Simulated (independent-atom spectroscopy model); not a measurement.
Calculated for a thin film: kinematic factor at the mean atomic weight, Rutherford cross section in the laboratory frame with L'Ecuyer screening, area = atoms × cross section. Energy loss, isotope splitting and nuclear resonances are left out, resolution is ideal, and atoms about as light as the ion give no peak. Conditions: 3 MeV ⁷Li ions, scattering angle 160°.

**Question.** Which composition gives this spectrum?

```csv
energy (keV),relative intensity
2207,7.6
2631,100.0
```

In this model the signal per atom, relative to the largest, is 0.227 for the peak at 2207, 1.00 for the peak at 2631.

A. Y₃Pb
B. Y₅Pb₃
C. YPb₂
D. YPb₃

**Answer.** D. Assignments: 2207 Y, 2631 Pb. Intensity over signal per atom gives Y 7.6/0.227 ≈ 33, Pb 100.0/1.00 ≈ 100, in the ratio 1 : 3.
